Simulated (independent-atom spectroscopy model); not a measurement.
Simulated for a thin foil from relativistic binary-encounter-Bethe cross sections with tabulated yields, Coster-Kronig feeding and branching; no absorption or detector response. Only a fixed set of main lines is modelled (Kα, Kβ; from Sc Lℓ, Lη, Lα, Lβ1-4,6,15, Lγ1-3; from Gd Mα and Mβ, which are rough), and Siegbahn partners within 80 eV are merged at their weighted mean. Lines under 0.5 % are left out. Conditions: 200 keV beam, spectrum up to 20 keV.

Question: Every element of the compound shows at least one peak. Which elements are present, and in what ratio?

| energy (keV) | relative intensity |
| --- | --- |
| 0.743 | 6.9 |
| 0.760 | 1.8 |
| 0.851 | 93.4 |
| 0.868 | 25.7 |
| 0.940 | 5.0 |
| 1.740 | 88.1 |
| 1.836 | 2.4 |
| 4.633 | 1.9 |
| 5.146 | 0.59 |
| 5.228 | 48.9 |
| 5.722 | 21.4 |
| 5.723 | 3.2 |
| 5.829 | 4.8 |
| 6.090 | 8.1 |
| 6.604 | 3.6 |
| 6.894 | 1.9 |
| 7.472 | 100.0 |
| 8.265 | 13.6 |

In this model the signal per atom, relative to the largest, is 1.00 for the peak at 7.472, 0.881 for the peak at 1.740, 0.979 for the peak at 5.228.

Answer: NdSi₂Ni₂. Assignments: 0.743 Ni Lℓ, 0.760 Ni Lη, 0.851 Ni Lα1,2, 0.868 Ni Lβ1, 0.940 Ni Lβ3,4, 1.740 Si Kα1,2, 1.836 Si Kβ1,3, 4.633 Nd Lℓ, 5.146 Nd Lη, 5.228 Nd Lα1,2, 5.722 Nd Lβ1, 5.723 Nd Lβ4, 5.829 Nd Lβ3, 6.090 Nd Lβ2,15, 6.604 Nd Lγ1, 6.894 Nd Lγ2,3, 7.472 Ni Kα1,2, 8.265 Ni Kβ1,3. Intensity over signal per atom gives Ni 100.0/1.00 ≈ 100, Si 88.1/0.881 ≈ 100, Nd 48.9/0.979 ≈ 50, in the ratio 2 : 2 : 1.
